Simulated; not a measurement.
Cr₃GeN (anti-perovskite, Pm-3m) at seven volumes, PBE (plane waves, PAW), scaled uniformly. One row is withheld.

```json
[
 {"V (Å³/atom)": "10.118", "P (GPa)": "28.20"},
 {"V (Å³/atom)": "10.451", "P (GPa)": "?"},
 {"V (Å³/atom)": "10.785", "P (GPa)": "7.92"},
 {"V (Å³/atom)": "11.118", "P (GPa)": "0.02"},
 {"V (Å³/atom)": "11.452", "P (GPa)": "-6.69"},
 {"V (Å³/atom)": "11.785", "P (GPa)": "-12.37"},
 {"V (Å³/atom)": "12.119", "P (GPa)": "-17.17"}
]
```

Task: Fit the shown pressures and predict the withheld one.

Result: Third-order Birch–Murnaghan: P = (3/2)B₀(x^(7/2) − x^(5/2))[1 + (3/4)(B′ − 4)(x − 1)] with x = (V₀/V)^(2/3). Least squares on the six rows gives V₀ = 11.119 Å³/atom, B₀ = 241.9 GPa, B′ = 4.48. At V = 10.451, x = 1.0422 and P = 17.22 GPa. The run itself gave 17.23 GPa.

The cell is a constructed one: a structure type filled with these elements; neither database checked (COD, Materials Project) lists it. COD files the formula under space group No. 113. Whether it is the stable phase at ambient conditions was not checked. The PBE relaxation kept the symmetry of its start; whether a distortion lowers the energy is not shown. The workflow began spin-polarised and lost its moments.

Potentials: the earlier of the program's two PAW sets.
